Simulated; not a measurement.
A starting guess for Al₂Os:

```yaml
crystal:
  lattice:
    - [0.00000, 3.66951, 3.66951]
    - [3.66951, 0.00000, 3.66951]
    - [3.66951, 3.66951, 0.00000]
  atoms:
    - { symbol: Al, position: [0.62500, 0.62500, 0.62500] }
    - { symbol: Al, position: [0.12500, 0.62500, 0.62500] }
    - { symbol: Al, position: [0.62500, 0.12500, 0.62500] }
    - { symbol: Al, position: [0.62500, 0.62500, 0.12500] }
    - { symbol: Os, position: [0.25000, 0.25000, 0.25000] }
    - { symbol: Os, position: [0.00000, 0.00000, 0.00000] }
```

Q: What pressure does PBE in a plane-wave PAW code find here?

A: -19.2 GPa.

Q: Cell and atoms are relaxed under the start's symmetry. What changes?

A: The volume shrinks by 14.5 % and the energy changes by -166 meV/atom; space group Fd-3m. Structure at the end of this first relaxation, on a coarse k-mesh:
```yaml
crystal:
  lattice:
    - [0.00000, 3.48238, 3.48238]
    - [3.48238, 0.00000, 3.48238]
    - [3.48238, 3.48238, 0.00000]
  atoms:
    - { symbol: Al, position: [0.62500, 0.62500, 0.62500] }
    - { symbol: Al, position: [0.12500, 0.62500, 0.62500] }
    - { symbol: Al, position: [0.62500, 0.12500, 0.62500] }
    - { symbol: Al, position: [0.62500, 0.62500, 0.12500] }
    - { symbol: Os, position: [0.25000, 0.25000, 0.25000] }
    - { symbol: Os, position: [0.00000, 0.00000, 0.00000] }
```

The cell is a constructed one: a structure type filled with these elements; neither database checked (COD, Materials Project) lists it. Whether it is the stable phase at ambient conditions was not checked. Symmetry was held in the PBE relaxation; its stability against distortions is not shown here. No spin polarisation was allowed. Scalar-relativistic: spin–orbit coupling is off unless named, which matters more the heavier the elements.

Potentials: the earlier of the program's two PAW sets.
